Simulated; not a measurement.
AlB2 in space group P6/mmm (No. 191; Al on 1a, B on 2d) at seven volumes, DFT-PBE with PAW potentials, shape and atoms relaxed at each. One row is withheld.

```
V (Å³/atom)  P (GPa)
-----------  -------
7.801          20.70
8.058          12.66
8.315           5.84
8.572          -0.01
8.829              ?
9.086          -9.04
9.344         -12.50
```

Q: Fit the shown pressures and predict the withheld one.

A: Third-order Birch–Murnaghan: P = (3/2)B₀(x^(7/2) − x^(5/2))[1 + (3/4)(B′ − 4)(x − 1)] with x = (V₀/V)^(2/3). Least squares on the six rows gives V₀ = 8.573 Å³/atom, B₀ = 177.0 GPa, B′ = 4.55. At V = 8.829, x = 0.9806 and P = -4.87 GPa. The run itself gave -4.87 GPa.

Symmetry was held in the PBE relaxation.

Potentials: the earlier of the program's two PAW sets.
